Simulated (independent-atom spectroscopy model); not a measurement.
**X-ray reflectivity of MoS₂ / Be / La / SiO₂**

Simulated: specular X-ray reflectivity by Parratt recursion with Névot-Croce roughness and Henke factors; no beam divergence or background; θ is the grazing angle of incidence, not 2θ. Photon energy 6930.3 eV; layers from the top.

```tsv
layer	density (g/cm³)	thickness (nm)	roughness of its top (nm)
MoS₂	5.03	3.41	0.47
Be	1.63	1.98	0.66
La	5.76	1.84	0.25
SiO₂	2.2	substrate	0.61
```

```tsv
θ (°)	log₁₀ R
0.1	-0.02
0.15	-0.04
0.2	-0.06
0.25	-0.16
0.3	-0.53
0.35	-0.76
0.4	-0.99
0.45	-1.23
0.5	-1.48
0.55	-1.75
0.6	-2.02
0.65	-2.24
0.7	-2.35
0.75	-2.35
0.8	-2.32
0.85	-2.28
0.9	-2.27
0.95	-2.28
1	-2.32
1.05	-2.38
1.1	-2.47
1.15	-2.58
1.2	-2.72
1.25	-2.89
1.3	-3.09
1.35	-3.34
1.4	-3.63
1.45	-3.95
1.5	-4.21
1.55	-4.23
1.6	-4.08
1.65	-3.94
1.7	-3.85
1.75	-3.80
1.8	-3.79
1.85	-3.80
1.9	-3.85
1.95	-3.92
2	-4.02
2.05	-4.14
2.1	-4.28
2.15	-4.46
2.2	-4.67
2.25	-4.93
2.3	-5.27
2.35	-5.74
2.4	-6.63
2.45	-7.11
2.5	-6.09
2.55	-5.70
2.6	-5.48
2.65	-5.34
2.7	-5.26
2.75	-5.21
2.8	-5.19
2.85	-5.19
2.9	-5.22
2.95	-5.27
3	-5.34
3.05	-5.43
```

The reflectivity stays below one half from 0.3° on. Away from its ends the grid shows 3 minima deeper than 0.02 in log₁₀ R, and log₁₀ R is -5.4 at 3.05°.
